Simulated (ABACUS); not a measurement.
A self-consistent single point of InP (Cm, 2 atoms in the cell; from Materials Project mp-20351, changed as shown).

```yaml
crystal:
  lattice:
    - [0.00000, 3.02135, 3.02135]
    - [3.05156, 0.00000, 3.05156]
    - [3.02135, 3.02135, 0.00000]
  atoms:
    - { symbol: In, position: [0.00000, 0.00000, 0.00000] }
    - { symbol: P, position: [0.25000, 0.25000, 0.25000] }
```

All values come from this method and carry its errors: LDA (PW92), numerical atomic orbitals DZP (confined pseudo-atomic orbitals with Gaussian additions; energy shift 0.003 Ry), PseudoDojo 0.4 standard norm-conserving LDA (tails mended) pseudopotentials run with ABACUS.

ABACUS settings:

```
setting                                                               value
---------------  ----------------------------------------------------------
basis                  DZP numerical atomic orbitals, energy shift 0.003 Ry
KPT                                                       Gamma 6 6 6 0 0 0
basis_type                                                             lcao
dft_functional                                                        PWLDA
ecutwfc                                                              100 Ry
smearing_method                                                          fd
smearing_sigma                                               0.000734986 Ry
potentials       PseudoDojo 0.4 standard norm-conserving LDA (tails mended)
symmetry                                                                  1
symmetry_prec                                                         1e-05
ks_solver                                                           genelpa
scf_nmax                                                                100
scf_thr                                                             1.0e-07
mixing_type                                                           pulay
mixing_beta                                                             0.4
```

Results:

Number of valence electrons: 18
Number of bands: 19
Number of k-points after the program's reduction: 68
Size of the basis: 38
Number of SCF iterations: 11
Free energy E − TS: -1992.0847 eV
Top of the valence band (on the code's own zero): 5.68 eV
Gap on the k-point mesh: 0.04 eV
Pressure: -6.04 GPa

Stress (GPa, positive for compression):
```
-6.11   0.23  -0.45
 0.23  -5.91   0.23
-0.45   0.23  -6.11
```

Gaps are taken between levels on the mesh.

For comparison: a first run was changed to give this one (lattice vector b scaled by 1.01), and from it to this one the free energy goes up by 10.8 meV/atom, the pressure goes from -5.69 to -6.04 GPa and the gap on the mesh goes from 0.098 to 0.041 eV.

The atom-centred basis is finite, which shifts total energies, pressures and gaps against plane waves. The structure comes from a collection of computed structures, made at another level of theory; the collection holds predicted forms beside known ones. Its lattice was then scaled.

Cost on one core: roughly 21 core-seconds.

The atomic orbitals were generated for these runs; they are not ABACUS's published sets and were checked against plane waves on a few crystals only.

“Tails mended”: in these copies of the files the far tail of each local potential was reset to the Coulomb form.
